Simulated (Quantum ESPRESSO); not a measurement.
# Quadrupole interaction in CsLiMoO4 (changed cell)

```
CELL_PARAMETERS angstrom
      0.00000     4.19603     4.19603
      4.19603     0.00000     4.19603
      4.19603     4.19603     0.00000
ATOMIC_POSITIONS crystal
  Cs 0.75000 0.75000 0.75000
  Li 0.50000 0.50000 0.50000
  Mo 0.25000 0.25000 0.25000
  O  0.89463 0.36846 0.36846
  O  0.36846 0.36846 0.89463
  O  0.36846 0.89463 0.36846
  O  0.36846 0.36846 0.36846
```
The cell was made here from a computed Materials Project entry: O4 and its equivalents moved by 0.04 Å along (-0.58, 0.58, 0.58), space group kept. The parent is CsLiMoO4 in F-43m; whether this form has been observed was not checked. Stability against distortions was not tested. The run has no spin polarisation.

Computed: field gradients by the PAW reconstruction of the field gradient on a scalar-relativistic PBE ground state (a modified build of Quantum ESPRESSO, JTH datasets), 22.5 Ha, k-mesh 5×5×5 through Γ.

```
site                  site symmetry  Vzz (a.u.)   η_Q  ∣C_Q∣ (MHz)
--------------------  -------------  ----------  ----  -----------
Cs (atom 1)                    -43m           0     –    0 (¹³³Cs)
Li (atom 2)                    -43m           0     –      0 (⁷Li)
Mo (atom 3)                    -43m           0     –     0 (⁹⁵Mo)
O (atoms 4, 5, 6, 7)             3m       0.041  0.00   0.25 (¹⁷O)
```

Quadrupole moments taken as inputs (sizes, barn, from the tables of PySCF and pymatgen): ¹³³Cs 0.00343, ⁷Li 0.0401, ⁹⁵Mo 0.022, ¹⁷O 0.0256.

Convention: |Vzz| is the largest principal value, η_Q = (Vxx − Vyy)/Vzz, |C_Q| = |eQVzz/h|. Cores are frozen. Against all-electron runs on small test molecules, this scheme's |Vzz| missed by −2 to +6 % on O. The structure is static (0 K, no zero-point motion).
